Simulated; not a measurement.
Formation energies at 0 K from plane-wave PAW r²SCAN, against the elements in the same set-up, with no fitted corrections:

| phase | ΔH_f (eV/atom) |
|---|---|
| GeRh2, Pnma (Ge on 4c, Rh on 4c, Rh on 4c) | -0.470 |
| Ge3Rh5, Pbam (Pearson symbol oP16) | -0.475 |
| GeRh, Pnma (Ge on 4c, Rh on 4c) | -0.561 |

Question: Is GeRh, Pnma (Ge on 4c, Rh on 4c) stable against these phases and the elements?

Answer: The lowest competing mixture is 0.80 Ge3Rh5 + 0.20 Ge (fractions of atoms) at -0.380 eV/atom, so it lies 181 meV/atom below it and is stable within this set. The full set behind this holds at least three quarters of the ordered compounds of these elements in the selection from the Crystallography Open Database that was checked; others could change the result.

Standing as an ambient phase not checked: GeRh, Pnma (Ge on 4c, Rh on 4c); GeRh2, Pnma (Ge on 4c, Rh on 4c, Rh on 4c); Ge3Rh5, Pbam (Pearson symbol oP16). All cells were relaxed under the symmetry of their starts (and spin orders); stability against distortions was not tested throughout. Rows with no word on spin ran without spin polarisation. Spin–orbit coupling is left out wherever it is not named.

Potentials: the later of the program's two PAW sets.

Formation energies count from the lowest solids of the elements computed at the same level, not from gases.
